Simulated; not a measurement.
Ce:
```
Ce
1.0
    0.00000     2.33093     2.33093
    2.33093     0.00000     2.33093
    2.33093     2.33093     0.00000
Ce
1
Direct
  0.00000   0.00000   0.00000
```

Relaxed with r²SCAN. Special points in fractions of this cell's reciprocal vectors: Γ (0.000, 0.000, 0.000); X (0.500, 0.000, 0.500); U (0.625, 0.250, 0.625); K (0.375, 0.375, 0.750); L (0.500, 0.500, 0.500); W (0.500, 0.250, 0.750).

### Question
List the band energies nearest the Fermi level at these points for r²SCAN with spin–orbit coupling in a plane-wave PAW code.

### Answer
In eV from the Fermi level; about four levels below and three above (degenerate sets whole), none deeper than 8.9 eV; points with the same levels are listed once.

```json
[
 {"k": "Γ", "below": "-2.76 -2.76 -0.35 -0.35", "above": "0.37 0.37 0.37 0.37"},
 {"k": "X", "below": "-3.29 -3.29 -2.62 -2.62", "above": "0.66 0.66 0.70 0.70 0.71 0.71"},
 {"k": "U", "below": "-2.42 -2.42 -0.55 -0.55", "above": "0.57 0.57 0.66 0.66"},
 {"k": "L", "below": "-2.27 -2.27 -0.18 -0.18", "above": "0.59 0.59 0.61 0.61"},
 {"k": "W", "below": "-1.46 -1.46", "above": "0.00 0.00 0.09 0.09"}
]
```

Space group Fm-3m (fcc (Cu type)). The r²SCAN relaxation kept the symmetry of its start. The workflow began spin-polarised and lost its moments. The volume lies over 15 % below that of the usual cell of this phase: another minimum, or an error of the functional. The 4f shell is in the valence. No Hubbard U is applied.

Potentials: the later of the program's two PAW sets.
